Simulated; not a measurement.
# zincblende-structured PaBi

The computed numbers are results of PBE, scalar-relativistic (collinear spin) in a plane-wave PAW code at 420 eV, Γ-centred 8×8×8 mesh, 0.05 eV Gaussian smearing; PAW files: the program's generated set soft_2.

```
Pa Bi
1.0
     0.00000    3.59294    3.59294
     3.59294    0.00000    3.59294
     3.59294    3.59294    0.00000
Pa Bi
1 1
Direct
  0.00000 0.00000 0.00000
  0.25000 0.25000 0.25000
```

This is a trial structure: such lanthanide and actinide compounds mostly take the rock-salt structure.

Magnetic state: ferromagnetic, site spin moments Pa 1.47 μB.

The geometry was relaxed with PBE and stays fixed; the gap of the first row includes a band path, the others are on their meshes. A negative pressure means that the level wants a smaller cell.

```tsv
level	k-mesh	gap (eV)	P (GPa)	largest spin moment (μB)	f electrons (Löwdin)
PBE	8×8×8	metal	0.0	1.47	1.83
```

Q: What do the gap, the largest spin moment and the pressure become under LDA (8×8×8)?

A: Gap zero (metallic), pressure -3.0 GPa, largest spin moment 1.44 μB.

Q: And under PBEsol (8×8×8): gap, the largest spin moment, pressure?

A: Gap zero (metallic), pressure -2.0 GPa, largest spin moment 1.44 μB.

**Why the levels differ.**

To first order a pressure P at this geometry moves the equilibrium volume by ΔV/V ≈ P/B0, with B0 = 35 GPa from PBE's equation of state: PBEsol −2.01/34.8 = −5.8 %, about 43.7 Å³/atom; LDA −3.03/34.8 = −8.7 %, about 42.3 Å³/atom (from 46.38). These are estimates, not relaxations, and those over 6 % overshoot where the cell shrinks, since it stiffens.

The pressures rise from LDA over PBEsol to PBE. The gradient terms favour an uneven density and so weaken the binding; PBEsol's are smaller than PBE's, and LDA has none.

No row holds spin–orbit coupling, which matters for elements this heavy.

The run wasn't fully tested for a lower electronic state. No antiparallel order was tried.

PBEsol ended with other occupations of the open shell than the first row, so part of its shift is a change of state. LDA ended with other occupations of the open shell than the first row, so part of its shift is a change of state.

Pressures are a third of the stress tensor's trace.

Timing: 10 of the runs behind this (inputs of 2 atoms) needed 13 s to 5.8 min of wall time each (median 92 s), on 2 threads (processor not recorded). Of these: LDA single point, 37 s; PBEsol single point, 41 s; PBE single point (7 runs), 13 s to 5.8 min each. The times give a sense of scale, and aren't a controlled comparison. The program was a development build.
